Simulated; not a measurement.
IrOs₃:
```
CELL_PARAMETERS angstrom
      3.83358     0.00000     0.00000
      0.00000     3.83358     0.00000
      0.00000     0.00000     3.83358
ATOMIC_POSITIONS crystal
  Os 0.00000 0.50000 0.50000
  Os 0.50000 0.50000 0.00000
  Os 0.50000 0.00000 0.50000
  Ir 0.00000 0.00000 0.00000
```

Relaxed with r²SCAN. Special points in fractions of this cell's reciprocal vectors: Γ (0.000, 0.000, 0.000); X (0.000, 0.500, 0.000); M (0.500, 0.500, 0.000); R (0.500, 0.500, 0.500).

**Question.** List the band energies nearest the Fermi level at these points for plane-wave PAW r²SCAN.

**Answer.** In eV from the Fermi level; about four levels below and three above (degenerate sets whole), none deeper than 8.9 eV; … stands for higher levels left out; points with the same levels are listed once.

| k | below | above |
|---|---|---|
| Γ | -3.40 -3.40 -3.40 -0.44 -0.44 | 1.90 1.90 2.13 2.13 2.13 |
| X | -1.30 -0.91 -0.87 -0.87 | 0.39 1.06 2.45 |
| M | -0.80 -0.80 -0.28 -0.19 | 3.76 3.97 … |
| R | -0.47 -0.47 -0.47 -0.37 | 1.86 1.86 1.86 |

Space group Pm-3m (Cu3Au type). The start of the workflow was typed in or built on a structure type; neither database checked (COD, Materials Project) lists it. Its standing as an ambient phase is unchecked. The r²SCAN relaxation kept the symmetry of its start; whether a distortion lowers the energy is not shown. No spin polarisation was allowed. Scalar-relativistic: spin–orbit coupling is off unless named, which matters more the heavier the elements.

Potentials: the earlier of the program's two PAW sets. The files were generated under PBE; for other functionals the program regenerates the frozen cores, and for LDA and PBEsol the local potential too.
